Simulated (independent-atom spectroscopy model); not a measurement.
## X-ray reflectivity of Nb / LiF / CeO₂ / MgO / InP

Calculated: specular X-ray reflectivity by Parratt recursion with Névot-Croce roughness and Henke factors; no beam divergence or background; θ is the grazing angle of incidence, not 2θ. Photon energy 17479.3 eV; layers from the top.

```
layer  density (g/cm³)  thickness (nm)  roughness of its top (nm)
   Nb             7.78            9.97                       0.88
  LiF             2.29            2.85                       0.95
 CeO₂             7.07            1.72                       0.27
  MgO             3.21            3.46                       0.57
  InP             4.81       substrate                       0.12
```

(θ (°), log₁₀ R): (0.080, -0.01), (0.110, -0.01), (0.140, -0.13), (0.170, -0.32), (0.200, -0.73), (0.230, -1.29), (0.260, -1.91), (0.290, -5.82), (0.320, -2.12), (0.350, -1.84), (0.380, -2.00), (0.410, -2.52), (0.440, -3.05), (0.470, -2.76), (0.500, -2.74), (0.530, -3.04), (0.560, -3.69), (0.590, -4.24), (0.620, -3.84), (0.650, -3.72), (0.680, -3.85), (0.710, -4.17), (0.740, -4.26), (0.770, -4.08), (0.800, -4.06), (0.830, -4.22), (0.860, -4.46), (0.890, -4.62), (0.920, -4.73), (0.950, -4.94), (0.980, -5.25), (1.010, -5.51), (1.040, -5.53), (1.070, -5.39), (1.100, -5.26), (1.130, -5.20), (1.160, -5.21), (1.190, -5.26), (1.220, -5.33), (1.250, -5.45), (1.280, -5.62), (1.310, -5.86), (1.340, -6.14), (1.370, -6.36), (1.400, -6.34), (1.430, -6.18), (1.460, -6.02), (1.490, -5.91), (1.520, -5.86), (1.550, -5.85)

The reflectivity stays below one half from 0.17° on. Away from its ends the grid shows 6 minima deeper than 0.02 in log₁₀ R, and log₁₀ R is -5.9 at 1.55°. Above the critical angle this step would barely resolve the fastest fringes.
